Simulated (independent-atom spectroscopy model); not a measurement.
# X-ray reflectivity of PbS / Al₂O₃

Model calculation of the specular X-ray reflectivity by Parratt recursion with Névot-Croce roughness and Henke factors; no beam divergence or background; θ is the grazing angle of incidence, not 2θ. Photon energy 8047.8 eV; layers from the top.

```
layer  density (g/cm³)  thickness (nm)  roughness of its top (nm)
  PbS              7.5            3.84                       0.47
Al₂O₃             3.95       substrate                        0.7
```

```csv
θ (°),log₁₀ R
0.1,-0.02
0.15,-0.04
0.2,-0.06
0.25,-0.09
0.3,-0.47
0.35,-0.85
0.4,-1.08
0.45,-1.28
0.5,-1.45
0.55,-1.62
0.6,-1.78
0.65,-1.94
0.7,-2.10
0.75,-2.27
0.8,-2.43
0.85,-2.61
0.9,-2.79
0.95,-2.97
1,-3.15
1.05,-3.34
1.1,-3.51
1.15,-3.67
1.2,-3.79
1.25,-3.88
1.3,-3.95
1.35,-3.99
1.4,-4.03
1.45,-4.06
1.5,-4.10
1.55,-4.15
1.6,-4.21
1.65,-4.27
1.7,-4.34
1.75,-4.42
1.8,-4.51
1.85,-4.60
1.9,-4.70
1.95,-4.81
2,-4.92
2.05,-5.03
2.1,-5.14
2.15,-5.24
2.2,-5.35
2.25,-5.44
2.3,-5.53
2.35,-5.61
2.4,-5.69
2.45,-5.76
2.5,-5.83
2.55,-5.90
2.6,-5.97
2.65,-6.04
2.7,-6.11
2.75,-6.19
2.8,-6.27
2.85,-6.35
2.9,-6.44
2.95,-6.53
3,-6.62
3.05,-6.71
```

The reflectivity stays below one half from 0.3° on. Away from its ends the grid shows no minima deeper than 0.02 in log₁₀ R, and log₁₀ R is -6.7 at 3.05°.
